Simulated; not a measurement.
Ir (diamond, Fd-3m) at seven volumes, PBEsol in a plane-wave PAW code, scaled uniformly. One row is withheld.

| V (Å³/atom) | P (GPa) |
|---|---|
| 18.989 | ? |
| 19.615 | 14.87 |
| 20.241 | 6.78 |
| 20.867 | 0.00 |
| 21.494 | -5.67 |
| 22.120 | -10.41 |
| 22.746 | -14.36 |

Q: Fit the shown pressures and predict the withheld one.

A: Third-order Birch–Murnaghan: P = (3/2)B₀(x^(7/2) − x^(5/2))[1 + (3/4)(B′ − 4)(x − 1)] with x = (V₀/V)^(2/3). Least squares on the six rows gives V₀ = 20.867 Å³/atom, B₀ = 206.1 GPa, B′ = 4.95. At V = 18.989, x = 1.0649 and P = 24.56 GPa. The run itself gave 24.50 GPa.

The start of the workflow was typed in or built on a structure type; neither database checked (COD, Materials Project) lists it. It is not the phase usual at ambient conditions (space group No. 225). The PBEsol relaxation kept the symmetry of its start; whether a distortion lowers the energy is not shown. No spin polarisation was allowed. Scalar-relativistic: spin–orbit coupling is off unless named, which matters more the heavier the elements.

Potentials: the earlier of the program's two PAW sets. The files were generated under PBE; for other functionals the program regenerates the frozen cores, and for LDA and PBEsol the local potential too.
